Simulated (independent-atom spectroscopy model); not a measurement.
Calculated for a thin film: kinematic factor at the mean atomic weight, Rutherford cross section in the laboratory frame with L'Ecuyer screening, area = atoms × cross section. Energy loss, isotope splitting and nuclear resonances are left out, resolution is ideal, and atoms about as light as the ion give no peak. Conditions: 2.3 MeV ⁴He ions, scattering angle 150°.

Question: Which composition gives this spectrum?

```tsv
energy (keV)	relative intensity
1237	9.6
2098	100.0
```

In this model the signal per atom, relative to the largest, is 0.0319 for the peak at 1237, 1.00 for the peak at 2098.

A. DyMg₂
B. DyMg₃
C. DyMg₅
D. Dy₅Mg₂₄

Answer: B. Assignments: 1237 Mg, 2098 Dy. Intensity over signal per atom gives Mg 9.6/0.0319 ≈ 300, Dy 100.0/1.00 ≈ 100, in the ratio 3 : 1.
